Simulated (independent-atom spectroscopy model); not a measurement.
Simulated without chemical shifts from Dirac-Slater cross sections, dipole angular factors and TPP-2M paths; analyser transmission is flat. The TPP-2M gap parameter is set to 0, which shortens the paths if the solid is an insulator. Listed are full shells bound by more than 14 eV, with kinetic energy above 150 eV and area above 1 % of the strongest (a doublet is listed only if both partners pass the cuts on binding and kinetic energy, and then whole if its stronger partner passes 1 %); Auger lines and the 2s levels of N, O and F are left out, and shallow levels are bands in real solids. Conditions: photon energy 1486.7 eV, 90° between source and analyser; density 8.933 g/cm³.

Task: Every element of the compound shows at least one peak. Which elements are present, and in what ratio?

```
binding energy (eV)  relative intensity
               22.6                 2.6
               28.7                 1.3
               45.6                 1.4
               58.9                17.4
               59.9                 9.0
              101.0                12.0
              150.5                46.0
              188.0                 4.5
              284.1                16.7
              322.4                 7.5
              396.0                 6.4
              778.1               100.0
              793.2                50.8
              925.1                37.4
             1241.1                57.9
             1276.9                36.0
```

In this model the signal per atom, relative to the largest, is 1.00 for the peak at 1241.1, 0.576 for the peak at 778.1, 0.0389 for the peak at 188.0.

Result: TbCo₃B₂. Assignments: 22.6 Tb 5p3/2, 28.7 Tb 5p1/2, 45.6 Tb 5s, 58.9 Co 3p3/2, 59.9 Co 3p1/2, 101.0 Co 3s, 150.5 Tb 4d, 188.0 B 1s, 284.1 Tb 4p3/2, 322.4 Tb 4p1/2, 396.0 Tb 4s, 778.1 Co 2p3/2, 793.2 Co 2p1/2, 925.1 Co 2s, 1241.1 Tb 3d5/2, 1276.9 Tb 3d3/2. Intensity over signal per atom gives Tb 57.9/1.00 ≈ 58, Co 100.0/0.576 ≈ 170, B 4.5/0.0389 ≈ 120, in the ratio 1 : 3 : 2.
